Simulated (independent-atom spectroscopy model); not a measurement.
**X-ray reflectivity of Co / Nb₂O₅ / Al₂O₃ / SiC**

Model calculation of the specular X-ray reflectivity by Parratt recursion with Névot-Croce roughness and Henke factors; no beam divergence or background; θ is the grazing angle of incidence, not 2θ. Photon energy 8047.8 eV; layers from the top.

```
layer  density (g/cm³)  thickness (nm)  roughness of its top (nm)
   Co             8.41              11                       0.88
Nb₂O₅             4.31            10.8                       0.75
Al₂O₃             3.83            11.3                        0.4
  SiC             3.21       substrate                       0.55
```

(θ (°), log₁₀ R): (0.080, -0.03), (0.110, -0.04), (0.140, -0.05), (0.170, -0.07), (0.200, -0.08), (0.230, -0.10), (0.260, -0.12), (0.290, -0.17), (0.320, -0.24), (0.350, -0.31), (0.380, -0.43), (0.410, -0.60), (0.440, -0.78), (0.470, -1.04), (0.500, -1.44), (0.530, -1.89), (0.560, -2.11), (0.590, -2.18), (0.620, -2.12), (0.650, -2.01), (0.680, -2.01), (0.710, -2.13), (0.740, -2.28), (0.770, -2.39), (0.800, -2.55), (0.830, -2.86), (0.860, -3.37), (0.890, -3.64), (0.920, -3.50), (0.950, -3.45), (0.980, -3.36), (1.010, -3.23), (1.040, -3.19), (1.070, -3.29), (1.100, -3.47), (1.130, -3.60), (1.160, -3.68), (1.190, -3.87), (1.220, -4.30), (1.250, -5.10), (1.280, -4.95), (1.310, -4.68), (1.340, -4.62), (1.370, -4.48), (1.400, -4.33), (1.430, -4.32), (1.460, -4.46), (1.490, -4.70), (1.520, -4.83), (1.550, -4.85)

The reflectivity stays below one half from 0.35° on. Away from its ends the grid shows 3 minima deeper than 0.02 in log₁₀ R, and log₁₀ R is -4.9 at 1.55°.
